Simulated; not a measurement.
AlNi in space group Fd-3m (No. 227; Ni on 8b, Al on 8a) at seven volumes, DFT-PBEsol with PAW potentials, scaled uniformly. One row is withheld.

| V (Å³/atom) | P (GPa) |
|---|---|
| 10.986 | 18.59 |
| 11.348 | 11.36 |
| 11.710 | 5.23 |
| 12.072 | 0.01 |
| 12.434 | -4.43 |
| 12.796 | ? |
| 13.159 | -11.41 |

Fit the shown pressures and predict the withheld one.

P = (3/2)B₀(x^(7/2) − x^(5/2))[1 + (3/4)(B′ − 4)(x − 1)] with x = (V₀/V)^(2/3). Least squares on the six rows gives V₀ = 12.073 Å³/atom, B₀ = 160 GPa, B′ = 4.40. At V = 12.796, x = 0.9620 and P = -8.19 GPa. The run itself gave -8.20 GPa.

The start of the workflow was typed in or built on a structure type; neither database checked (COD, Materials Project) lists it. It is not the phase usual at ambient conditions (space group No. 221). The cell was relaxed with PBEsol under the symmetry of its start. At this level the phase is mechanically unstable. The workflow began spin-polarised and lost its moments.

Potentials: the earlier of the program's two PAW sets. The files were generated under PBE; for other functionals the program regenerates the frozen cores, and for LDA and PBEsol the local potential too.
